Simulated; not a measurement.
Ta2SiB2:
```
CELL_PARAMETERS angstrom
      3.13434     0.00000     0.00000
     -1.56717     2.71442     0.00000
      0.00000     0.00000     6.91540
ATOMIC_POSITIONS crystal
  Ta 0.33333 0.66667 0.72698
  Ta 0.33333 0.66667 0.27302
  Si 0.00000 0.00000 0.00000
  B  0.00000 0.00000 0.50000
  B  0.66667 0.33333 0.50000
```

Relaxed with PBEsol. Special points in fractions of this cell's reciprocal vectors: Γ (0.000, 0.000, 0.000); M (0.500, 0.000, 0.000); K (0.333, 0.333, 0.000); A (0.000, 0.000, 0.500); L (0.500, 0.000, 0.500); H (0.333, 0.333, 0.500).

Q: List the band energies nearest the Fermi level at these points for DFT-PBEsol with spin–orbit coupling with PAW potentials.

A: In eV from the Fermi level; about four levels below and three above (degenerate sets whole), none deeper than 8.9 eV; points with the same levels are listed once.

```tsv
k	below	above
Γ	-0.40 -0.40 -0.06 -0.06	1.78 1.78 1.90 1.90
M	-3.55 -3.55 -2.11 -2.11	0.57 0.57 1.30 1.30
K	-2.92 -2.83 -1.08 -0.90	1.18 1.19 1.49
A	-0.39 -0.39 -0.33 -0.33	0.74 0.74 1.46 1.46
L	-2.16 -2.16 -0.50 -0.50	1.20 1.20 2.69 2.69
H	-3.55 -3.40 -1.56 -1.41	1.95 1.95 3.32
```

Space group P-6m2. The start of the workflow was typed in or built on a structure type; neither database checked (COD, Materials Project) lists it. Its standing as an ambient phase is unchecked. The cell was relaxed with PBEsol under the symmetry of its start; its stability against distortions is not shown here. The run is not spin-polarised.

Potentials: the earlier of the program's two PAW sets. The files were generated under PBE; for other functionals the program regenerates the frozen cores, and for LDA and PBEsol the local potential too.
